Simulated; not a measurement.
## Structure search for SiGeC2

The calculation used DFT PBE, scalar-relativistic, plane waves, PAW. Settings: cutoff 420 eV, Γ-centred meshes spaced at most about 0.3 Å⁻¹ (2π included), Gaussian smearing. No spin polarisation.

The zero of energy is the elements' standard structures at the same level; no fitted shifts are applied.

All energies are static (0 K, no zero-point motion). Larger cells and other orderings weren't all tried, so the list isn't exhaustive. Kohn–Sham gaps at this level usually fall short of measured ones. The reference form of C is held partly by dispersion forces, which this level lacks.

Invented guesses were relaxed alike, and ends that match in structure were merged. ΔE counts from the first row. Coordination counts C atoms around Ge and Si (those within 1.25 times the shortest such distance or 1.15 times the sum of covalent radii). The ends were matched against large subsets of the Crystallography Open Database and the Materials Project, so a missing match doesn't prove that a structure is unreported.

```tsv
#	reached from	type and space group	atoms	Å³/atom	coordination	ΔE (meV/atom)	gap on mesh (eV)	in databases
1	Si and Ge ordered on zinc blende sites	P-4m2 (No. 115)	4	11.3	Si 4, Ge 4	0	1.50	no match
2	Si/Ge ordered on a cell of SiC	P6_3mc (No. 186)	8	11.3	Si 4, Ge 4	5	2.31	no match
3	Si and Ge ordered on wurtzite sites	P3m1 (No. 156)	4	11.3	Si 4, Ge 4	13	2.31	no match
```

The lowest: Space group P-4m2 (No. 115), tetragonal, a = 3.178 Å, c = 4.487 Å. Si is surrounded by 4 C at 1.91 Å; around Ge lie 4 C at 1.98 Å; around C lie 2 Si at 1.91 Å and 2 Ge at 1.98 Å. Its energy over the elements is +0.127 eV/atom. A positive value: parting into the elements would lower its energy. An observed structure of this formula, if there is one, may be missing.

```yaml
crystal:
  lattice:
    - [3.17800, 0.00000, 0.00000]
    - [0.00000, 3.17800, 0.00000]
    - [0.00000, 0.00000, 4.48681]
  atoms:
    - { symbol: Si, position: [0.00000, 0.00000, 0.00000] }
    - { symbol: Ge, position: [0.50000, 0.50000, 0.50000] }
    - { symbol: C, position: [0.50000, 0.00000, 0.76447] }
    - { symbol: C, position: [0.00000, 0.50000, 0.23553] }
```

The second: Space group P6_3mc (No. 186), hexagonal, a = 3.174 Å, c = 10.394 Å. Si is surrounded by 4 C at 1.89–1.93 Å; Ge has 4 C at 1.96–2.01 Å; around C on its first site lie 3 Si at 1.93 Å and 1 Ge at 2.01 Å; C on its second site has 1 Si at 1.89 Å and 3 Ge at 1.96 Å. Counting C atoms around Ge and Si, the first and the second both have Si 4, Ge 4. Cells relaxed within their symmetry can be saddle points. Some types were kept out of the candidates beforehand, so the set may lack a known form.
